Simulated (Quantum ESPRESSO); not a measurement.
**Quadrupole interaction in H$_{2}$O (changed cell)**

```
H2O
1.0
   -2.32470     2.32470     3.37529
    2.32470    -2.32470     3.37529
    2.32470     2.32470    -3.37529
H O
8 4
Direct
  0.68531   0.85219   0.16687
  0.60219   0.93531   0.66687
  0.68531   0.51844   0.83313
  0.26844   0.93531   0.33313
  0.06469   0.73156   0.66687
  0.14781   0.31469   0.83313
  0.06469   0.39781   0.33313
  0.48156   0.31469   0.16687
  0.76696   0.76696   0.00000
  0.51696   0.01696   0.50000
  0.98304   0.48304   0.50000
  0.23304   0.23304   0.00000
```
The cell was made here from a computed Materials Project entry: H1 and its equivalents moved by 0.04 Å along (-0.21, 0.00, 0.98), space group kept. The parent is H2O in I4₁/amd; whether this form has been observed was not checked. Stability against distortions was not tested.

Principal values are ordered |Vxx| ≤ |Vyy| ≤ |Vzz|, η = (Vxx − Vyy)/Vzz, and C_Q = eQVzz/h is given by its size. Cores are frozen. Against all-electron runs on small test molecules, this scheme's |Vzz| missed by −3 to +1 % on H, −2 to +6 % on O. Where η passes 0.9 the sign of Vzz means little.

Quadrupole moments taken as inputs (sizes, barn, from the tables of PySCF and pymatgen): ²H 0.00286, ¹⁷O 0.0256.

Question: What do the calculations give at each independent site (field gradients by PBE PAW (JTH datasets; density from pw.x of a modified build of Quantum ESPRESSO, gradients reconstructed from it by a script), 30 Ha, k-mesh 7×7×7 through Γ)?

Answer: 
```tsv
site	site symmetry	Vzz (10²¹ V/m²)	η_Q	∣C_Q∣ (MHz)
H (atoms 1, 2, 3, 4, 5, 6, …)	m	4.40	0.09	0.30 (²H)
O (atoms 9, 10, 11, 12)	2mm	12.30	0.99	7.61 (¹⁷O)
```
